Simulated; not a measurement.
Input file for the program:

Input:
```yaml
crystal:
  lattice:
    - [4.7795309051, 0.0, 0.0]
    - [0.0, 4.7795309051, 0.0]
    - [0.0, 0.0, 4.7795309051]
  atoms:
    - { symbol: Ca, position: [0.5, 0.0, 0.5] }
    - { symbol: Ca, position: [0.0, 0.5, 0.5] }
    - { symbol: Ca, position: [0.5, 0.5, 0.0] }
    - { symbol: Bi, position: [0.0, 0.0, 0.0] }
    - { symbol: N, position: [0.5, 0.5, 0.5] }
kpoints:
  mp_grid: { grid: [6, 6, 6] }
  band_path:
    path:
      - [[0.0, 0.0, 0.0], [0.0, 0.5, 0.0], [0.5, 0.5, 0.0], [0.0, 0.0, 0.0], [0.5, 0.5, 0.5], [0.0, 0.5, 0.0]]  # Γ-X-M-Γ-R-X
      - [[0.5, 0.5, 0.5], [0.5, 0.5, 0.0]]  # R-M
      - [VBM, CBM]
    npoints: 18
basis: { xc_grid: 2 }
hamiltonian:
  xc: lda
  pseudopotentials: { kind: paw }
scf:
  n_extra_bands: 10
  convergence: { dr2_threshold: 0.0000000001 }
  occupations: { method: fixed }
checkpoint: { write: static.run }
output:
  forces: true
  stress: true
  eigenvalues: true
  cutoff_correction: 700 eV
  dos:
    e_range: [-15.0, 12.0]
    de: 0.05
    nscf_kmesh: { grid: [9, 9, 9] }
    projected: { site_lists: { cell: [Bi, Ca, N] } }
```

Output (shortened):

```
Pseudopotential: Ca, paw, valence charge 10
Pseudopotential: Bi, paw, valence charge 15
Pseudopotential: N, paw, valence charge 5
Functional definition: SPW92
Crystal: 5 atoms, lattice volume = 109.183 Å³
Basis set: ecut = 420 eV, 2103 PW (Γ), exchange–correlation on 64×64×64 points (8 copies of the dense FFT grid, shifted against one another)
Bands: 35, of which v1, the nominal top of the filled ones, is band 25 counted from 1 (24 counted from 0)
Symmetry: 48 space group operations
Space group: Pm-3m (ITA 221), of the structure as read, at distance tolerance 4.8e-5 Å
k-points: 20 of 216
SCF iter   1: F=—  HF=-17783.532006 eV  |F-HF|=—  |Δ(HF+E_count)|=         —  Δρ=7.43e-3  dr2=6.61e-2  ethr=1.77e-3  ⟨swp⟩=4.5  Hψ=2601  notcnv=0  defer=147
preconditioner: auto → Resta (q_TF=auto, 2.395 Å⁻¹)
SCF iter   2: F=—  HF=-17783.523293 eV  |F-HF|=—  |Δ(HF+E_count)|=   8.71e-3  Δρ=4.46e-3  dr2=1.85e-2  ethr=1.32e-4  ⟨swp⟩=2.2  Hψ=1078  notcnv=0  defer=152
SCF iter   3: F=—  HF=-17783.519869 eV  |F-HF|=—  |Δ(HF+E_count)|=   3.42e-3  Δρ=1.80e-3  dr2=1.99e-3  ethr=3.69e-5  ⟨swp⟩=2.2  Hψ=840  notcnv=0  defer=156
SCF iter   4: F=—  HF=-17783.519563 eV  |F-HF|=—  |Δ(HF+E_count)|=   3.06e-4  Δρ=4.17e-4  dr2=9.07e-5  ethr=3.97e-6  ⟨swp⟩=2.8  Hψ=965  notcnv=0  defer=156
SCF iter   5: F=—  HF=-17783.519560 eV  |F-HF|=—  |Δ(HF+E_count)|=   2.06e-6  Δρ=5.12e-5  dr2=2.38e-6  ethr=1.81e-7  ⟨swp⟩=1.6  Hψ=819  notcnv=0  defer=107
SCF iter   6: F=—  HF=-17783.519550 eV  |F-HF|=—  |Δ(HF+E_count)|=   1.02e-5  Δρ=1.45e-5  dr2=1.31e-7  ethr=4.77e-9  ⟨swp⟩=2.2  Hψ=961  notcnv=0  defer=95
SCF iter   7: F=—  HF=-17783.519550 eV  |F-HF|=—  |Δ(HF+E_count)|=   5.03e-8  Δρ=1.95e-6  dr2=2.45e-9  ethr=2.62e-10  ⟨swp⟩=2.3  Hψ=929  notcnv=0  defer=95
SCF iter   8: F=—  HF=-17783.519550 eV  |F-HF|=—  |Δ(HF+E_count)|=  3.46e-10  Δρ=4.12e-7  dr2=1.17e-10  ethr=4.90e-12  ⟨swp⟩=2.5  Hψ=1101  notcnv=0  defer=95
SCF iter   9: F=-17783.519550 eV  HF=-17783.519550 eV  |F-HF|=3.64e-12  |Δ(HF+E_count)|=  2.55e-11  Δρ=3.40e-8  dr2=1.07e-12  ethr=1.00e-12  ⟨swp⟩=14.3  Hψ=4377  notcnv=0
SCF 1 converged in 9 iterations: F = -17783.519550 eV  dr2 = 1.07e-12
NSCF: frozen V_eff on 20 k-points
NSCF: frozen V_eff on 20 k-points
NSCF: frozen V_eff on 5 k-points
NSCF: frozen V_eff on 3 k-points
NSCF: frozen V_eff on 3 k-points
NSCF: frozen V_eff on 3 k-points
NSCF: frozen V_eff on 3 k-points
NSCF: frozen V_eff on 3 k-points
NSCF: frozen V_eff on 3 k-points
NSCF: frozen V_eff on 129 k-points
NSCF: frozen V_eff on 35 k-points
SCF converged after 9 iterations
Free energy (F): -17783.519550 eV
Harris-Foulkes:  -17783.519550 eV  (|F-HF|=3.64e-12)
Internal energy: -17783.519550 eV  (E = F + TS)
E sigma→0 (E₀):  -17783.519550 eV
Estimated correction to a cutoff of 700 eV: -0.008594 eV
Fermi energy:    9.688981 eV
--- Per-component energies (eV) ---
  E_band       = -426.181099
  E_kinetic    = 1274.565243
  E_local      = -3607.465514  (includes V_loc(G=0)·N_el)
  E_nonlocal   = 809.376241
  E_hartree    = 1170.159047
  E_xc         = -619.155512
  E_vxc        = -735.547291  (∫ρ·V_xc dr)
  E_paw        = -12920.374577  (= ΣΔE_a)
  E_vpaw       = -507.427434  (= ΣTr[D̂ρ^β])
  E_aug_tail   = -0.000441  (compensation charges beyond the density's cutoff)
  E_ewald      = -3891.548695
  E_core_change = 0.924657  (= ΣΔE_core)
  E_smearing   =  0.000000  (= −TS)
  E_closure    = 0.000000  (closes the sum)
  Σ components = -17783.519550   (vs F -17783.519550, Δ=0.00e0)
  [band-id]    e_kinetic+e_local+e_nonlocal+2·e_hartree+e_vxc+e_vpaw+e_augmentation_tail = -426.181102   (vs E_band -426.181099, Δ=-2.58e-6)
--- Forces (eV/Å), atoms counted from 1 ---
  atom   1  Ca     0.00000000     0.00000000     0.00000000
  atom   2  Ca     0.00000000     0.00000000     0.00000000
  atom   3  Ca     0.00000000     0.00000000     0.00000000
  atom   4  Bi     0.00000000     0.00000000     0.00000000
  atom   5  N      0.00000000     0.00000000     0.00000000
  max |Σ_I F_I| component: 0.0 eV/Å
--- Stress (GPa, compression-positive) ---
        0.006465       0.000000       0.000000
        0.000000       0.006465       0.000000
        0.000000       0.000000       0.006465
  P = ⅓ Tr σ = 0.0065 GPa (0.065 kbar)
--- Band table (eV; the first three rows and the last of 20) ---
  k-point 0: bands = ["-30.3085", "-30.2056", "-30.2056", "-12.2207", "-12.2207", "-12.2207", "-12.2153", "-12.2153", "-11.8200", "-11.8200", "-11.8200", "-11.6152", "-11.6152", "-11.6152", "-11.3043", "-11.3043", "-11.3043", "-2.6625", "-1.0485", "8.1523", …
  k-point 1: bands = ["-30.3024", "-30.2116", "-30.2055", "-12.2337", "-12.2337", "-12.2230", "-12.2207", "-12.2139", "-11.8037", "-11.7951", "-11.7951", "-11.6157", "-11.6157", "-11.6094", "-11.3439", "-11.3149", "-11.3149", "-2.5574", "-0.9852", "7.4967", …
  k-point 2: bands = ["-30.2866", "-30.2271", "-30.2053", "-12.2573", "-12.2573", "-12.2379", "-12.2206", "-12.2111", "-11.7591", "-11.7365", "-11.7365", "-11.6279", "-11.6279", "-11.5982", "-11.4346", "-11.3365", "-11.3365", "-2.3360", "-0.8543", "6.5539", …
  k-point 19: bands = ["-30.2387", "-30.2387", "-30.2387", "-12.2222", "-12.2222", "-12.2222", "-12.2062", "-12.2062", "-12.0105", "-11.8547", "-11.8547", "-11.8547", "-11.4773", "-11.4773", "-11.4773", "-11.2026", "-11.2026", "-1.4483", "-0.6601", "6.7151", …
```

Cost: around 24 core-seconds (rough) on shared cores.

The workflow started from a Materials Project entry (that database holds measured and hypothetical structures alike); the Crystallography Open Database files this formula in space group No. 221, but the cells were not matched. Its standing as an ambient phase is unchecked. Symmetry was held in the LDA relaxation; of distortions, only those at the zone centre were tested. Spin–orbit coupling is left out wherever it is not named.

Potentials: the later of the program's two PAW sets.

The program is a plane-wave DFT code.
